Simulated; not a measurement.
Relaxed-ion elastic tensor of KMgH₃ (cubic perovskite, Pm-3m) in GPa (Voigt order), plane-wave PAW PBEsol; density 1.75 g/cm³, 12.57 Å³ per atom.

```tsv
	1	2	3	4	5	6
1	72.4	18.6	18.6	0.0	0.0	0.0
2	18.6	72.4	18.6	0.0	0.0	0.0
3	18.6	18.6	72.4	0.0	0.0	0.0
4	0.0	0.0	0.0	38.9	0.0	0.0
5	0.0	0.0	0.0	0.0	38.9	0.0
6	0.0	0.0	0.0	0.0	0.0	38.9
```

### Question
Is the crystal mechanically stable?

### Answer
Yes: the smallest eigenvalue of C is 38.9 GPa.

### Question
Work out the Voigt, Reuss and Hill averages.

### Answer
K_V = 36.6, K_R = 36.6, K_H = 36.6; G_V = 34.1, G_R = 33.0, G_H = 33.5 GPa.

### Question
Give Young's modulus, Poisson's ratio, Pugh's ratio and the universal anisotropy index.

### Answer
E = 9KG/(3K + G) = 77.1 GPa; ν = 0.15; K/G = 1.09 (brittle by the Pugh limit of 1.75); A_U = 5G_V/G_R + K_V/K_R − 6 = 0.16.

### Question
Estimate the sound speeds and the Debye temperature.

### Answer
v_l = √((K + 4G/3)/ρ) = 6810 m/s, v_t = √(G/ρ) = 4370 m/s, mean 4800 m/s; Θ = (h/k)(3n/4πV)^(1/3) v_m = 615 K.

### Question
Give the Zener ratio and Young's modulus along [100], [110] and [111].

### Answer
A = 2C44/(C11 − C12) = 1.45; 1/E = S11 − 2(S11 − S12 − S44/2)Γ with Γ = 0, 1/4, 1/3 gives 64.8, 79.6, 86.1 GPa.

### Question
Solve the Christoffel equation for the three sound speeds along [100], [110], [111].

### Answer
Eigenvalues of C_ijkl n_j n_l equal ρv². In km/s, slowest first: [100] 4.71, 4.71, 6.43; [110] 3.92, 4.71, 6.94; [111] 4.20, 4.20, 7.10.

The workflow started from a Materials Project entry (that database holds measured and hypothetical structures alike); the Crystallography Open Database files this formula in space group No. 221, but the cells were not matched. Its standing as an ambient phase is unchecked. Symmetry was held in the PBEsol relaxation; whether a distortion lowers the energy is not shown.

Potentials: the later of the program's two PAW sets.
